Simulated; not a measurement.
### Question
Each is relaxed and computed with an electronic-structure code at the PBE level (PAW). Which is the only metal?
A. VSi, I4_1md (V on 4a, Si on 4a)
B. SiGe, Pmma (Si on 2e, Si on 2f, Ge on 2e, Ge on 2f)
C. SiC, P6_3mc (Pearson symbol hP16)
D. HfSiO4, I4_1/amd (Hf on 4a, Si on 4b, O on 16h)

### Answer
A, VSi, I4_1md (V on 4a, Si on 4a). VSi: metal; SiGe: gap 0.37 eV (indirect); HfSiO4: gap 5.31 eV (indirect); SiC: gap 1.78 eV (indirect). Spin orders computed, not proven ground states: VSi, I4_1md (V on 4a, Si on 4a) ferromagnetic. Constructed cells (a structure type filled with these elements, in neither database checked): VSi, I4_1md (V on 4a, Si on 4a). Typed or built starts, not in the databases checked: SiGe, Pmma (Si on 2e, Si on 2f, Ge on 2e, Ge on 2f). Not the usual ambient phase: SiC, P6_3mc (Pearson symbol hP16). All cells were relaxed under the symmetry of their starts (and spin orders); stability against distortions was not tested throughout. Rows with no word on spin ran without spin polarisation. Spin–orbit coupling is left out wherever it is not named.

Potentials: the later of the program's two PAW sets.
